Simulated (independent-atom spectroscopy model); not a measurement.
# X-ray fluorescence of PrAg

Material: PrAg, density 7.649 g/cm³ (from a cell in the Crystallography Open Database). Simulated primary fluorescence of a thick homogeneous sample (Sherman equation, xraylib cascade cross sections); no secondary enhancement or detector response. Only a fixed set of main lines is modelled (Kα, Kβ; from Sc Lℓ, Lη, Lα, Lβ1-4,6,15, Lγ1-3; from Gd Mα and Mβ, which are rough), and Siegbahn partners within 80 eV are merged at their weighted mean. Lines under 1 keV or 0.3 % are left out.

Input settings:

```yaml
task: "xrf"
elements: ["Pr", "Ag"]
counts: [1, 1]
density: 7.649   # g/cm^3
photon_energy: 40.0   # keV
incidence_angle: 45   # deg
take_off_angle: 45   # deg
```

Conditions: 40 keV photons, incidence 45°, take-off 45° from the surface.

| energy (keV) | assignment | relative intensity | depth (μm) |
| --- | --- | --- | --- |
| 21.990 | Ag Kα2 | 52.2 | 29 |
| 22.163 | Ag Kα1 | 100.0 | 29 |
| 24.932 | Ag Kβ1,3 | 33.2 | 35 |
| 25.456 | Ag Kβ2 | 5.9 | 37 |

The depth is the 1/e sampling depth of each line in this geometry.

No peak is listed for Pr: its lines are not excited, lie outside the range or fall under the cut.
